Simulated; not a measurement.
Computed with an electronic-structure code (plane waves, PAW, 600 eV cutoff): PBE, scalar-relativistic, no spin polarisation, Γ-centred 8×8×8 mesh, 0.05 eV Gaussian smearing; PAW files: the program's generated set soft_2.

The calculation on XGa, where X is one element, gave:

```
Space group                                           : Cmcm (No. 63)
Conventional cell                                     : a = 5.308 Å, b = 12.651 Å, c = 4.589 Å, α = 90.00°, β = 90.00°, γ = 90.00°
Volume                                                : 38.51 Å³/atom
Band gap                                              : zero (metallic)
Density of states at the Fermi level                  : 1.5 states/(eV·atom)
Bader charges                                         : X 0.93; Ga -0.93 e
Formation energy from the elements (0 K, uncorrected) : -0.25 eV/atom
```

Sites: X on 4c, Ga on 4c.

**Question.** Which element is X?
A. Ra
B. Fr
C. Ac
D. Th

**Answer.** A. X is Ra, so the compound is RaGa.

The cell came from substitution into a structure type; no database entry of this phase was matched, which doesn't show that none exists.

These numbers lack spin–orbit coupling.

Wall times with 4 atoms in the input, where recorded: PBE fixed-volume relaxation (7 runs), 48 s to 2.9 min each; PBE single point, 93 s. They ran on 2 threads (processor not recorded). The times give a sense of scale, and aren't a controlled comparison. The program was a development build.
